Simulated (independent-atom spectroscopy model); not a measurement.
## Ion backscattering of YV₂Co₁₀

Material: YV₂Co₁₀, density 8.055 g/cm³ (from a DFT-relaxed cell). Simulated ion backscattering from a thin film (Rutherford cross sections with L'Ecuyer screening, mean atomic weights, no energy loss or resonances); ideal resolution, and atoms about as light as the ion give no peak.

Input settings:

```yaml
task: "rbs"
elements: ["Y", "V", "Co"]
counts: [1, 2, 10]
density: 8.055   # g/cm^3
ion: "He"
ion_energy: 2.3   # MeV
scattering_angle: 120   # deg
```

Conditions: 2.3 MeV ⁴He ions, scattering angle 120°.

| energy (keV) | assignment | relative intensity | kinematic factor | cross section (b/sr) |
| --- | --- | --- | --- | --- |
| 1816 | V | 14.5 | 0.7896 | 0.912 |
| 1875 | Co | 100.0 | 0.8154 | 1.26 |
| 2009 | Y | 20.9 | 0.8736 | 2.63 |

**Question.** How do the shares of the listed intensity compare with the atomic fractions?

**Answer.** Co: 73.9 % of the intensity, 76.9 % of the atoms; Y: 15.4 % of the intensity, 7.7 % of the atoms; V: 10.7 % of the intensity, 15.4 % of the atoms. The Rutherford cross section grows roughly as Z².
